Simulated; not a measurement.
Question: Free-standing sheets of SrTi2O5, perovskite (001) sheet AB2X5 layer and Bi2VSe4, MnBi2Te4-type layer are relaxed with r²SCAN+D4 in a plane-wave PAW code. Aligned at the vacuum level, what band offsets and what type of junction result?

Answer: SrTi2O5: VBM -5.17, CBM -3.62 eV; Bi2VSe4: VBM -4.80, CBM -4.22 eV. Valence offset 0.37 eV (Bi2VSe4 higher), conduction offset 0.60 eV (Bi2VSe4 lower): type I (straddling).

Natural alignment of Kohn–Sham levels: no interface dipole, strain or quasiparticle shift.

Spin orders computed, not proven ground states: Bi2VSe4, MnBi2Te4-type layer ferromagnetic. All cells were relaxed under the symmetry of their starts (and spin orders); stability against distortions was not tested throughout. Rows with no word on spin ran without spin polarisation. Scalar-relativistic: spin–orbit coupling is off unless named, which matters more the heavier the elements. Constructed layers (a layer type filled with these elements): SrTi2O5, perovskite (001) sheet AB2X5 layer; Bi2VSe4, MnBi2Te4-type layer.

Potentials: the later of the program's two PAW sets.

Edges and masses are those of Kohn–Sham bands, whose gap is no quasiparticle gap.
